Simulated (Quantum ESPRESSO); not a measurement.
**H₄IN (changed cell): field gradients at the nuclei**

```xyz
12
Lattice="6.1494 0.0000 0.0000 0.0000 6.1494 0.0000 0.0000 0.0000 4.4137" Properties=species:S:1:pos:R:3 pbc="T T T"
H      2.2288     3.0747     0.5945
H      0.0000     5.3035     0.5945
H      3.9206     3.0747     0.5945
H      0.0000     0.8459     0.5945
H      5.3035     0.0000     3.8192
H      3.0747     3.9206     3.8192
H      0.8459     0.0000     3.8192
H      3.0747     2.2288     3.8192
I      0.0000     3.0747     2.0326
I      3.0747     0.0000     2.3810
N      3.0747     3.0747     0.0000
N      0.0000     0.0000     0.0000
```
The cell was made here from a computed Materials Project entry: I9 and its equivalents moved by 0.04 Å along (0.00, 0.00, 1.00), space group kept. The parent is H4IN in P4/nmm; whether this form has been observed was not checked. Stability against distortions was not tested.

Computed: field gradients by PBE PAW (JTH datasets; density from pw.x of a modified build of Quantum ESPRESSO, gradients reconstructed from it by a script), 30 Ha, k-mesh 4×4×5 through Γ.

```json
[
 {"site": "H (atoms 1, 2, 3, 4, 5, 6, …)", "site symmetry": "m", "Vzz (a.u.)": "0.294", "η_Q": "0.00", "∣C_Q∣ (MHz)": "0.20 (²H)"},
 {"site": "I (atoms 9, 10)", "site symmetry": "4mm", "Vzz (a.u.)": "-0.181", "η_Q": "0.00", "∣C_Q∣ (MHz)": "29.5 (¹²⁷I)"},
 {"site": "N (atoms 11, 12)", "site symmetry": "-4m2", "Vzz (a.u.)": "under 0.02", "η_Q": "–", "∣C_Q∣ (MHz)": "under 0.096 (¹⁴N)"}
]
```

Quadrupole moments taken as inputs (sizes, barn, from the tables of PySCF and pymatgen): ²H 0.00286, ¹²⁷I 0.696, ¹⁴N 0.0204.

Principal values are ordered |Vxx| ≤ |Vyy| ≤ |Vzz|, η = (Vxx − Vyy)/Vzz, and C_Q = eQVzz/h is given by its size. Cores are frozen. Against all-electron runs on small test molecules, this scheme's |Vzz| missed by −3 to +1 % on H. I had no test against all-electron runs. Spin–orbit coupling is left out, a limit on I.
